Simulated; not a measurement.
Monolayer Mo$_{2}$H$_{2}$NO$_{2}$ (M2XT2 MXene (fcc sites)-type, P-3m1 in the vacuum cell, 7 atoms) under equal strain ε along x and y, atoms relaxed, plane-wave PAW r²SCAN+D4. Strained cells keep size and symmetry, so buckling is not allowed; words on stability below refer to the unstrained layer.

```csv
ε (%),tension xx (N/m)
-4,-22.70
-2,-9.99
0,-0.04
2,?
4,12.67
```

**Question.** Fit the shown tensions and predict the withheld one.

**Answer.** A parabola gives σ = 0.02 + 441.6ε + (-3140)ε² N/m, whose slope estimates C11 + C12. At ε = 0.02 that is 7.60 N/m. The run itself gave 7.28 N/m.

The layer was typed in or built on a layer type; whether it exists free-standing was not checked. Symmetry was held in the r²SCAN+D4 relaxation; whether a distortion lowers the energy is not shown. The workflow began spin-polarised and lost its moments. No Hubbard U is applied.

Potentials: the later of the program's two PAW sets.
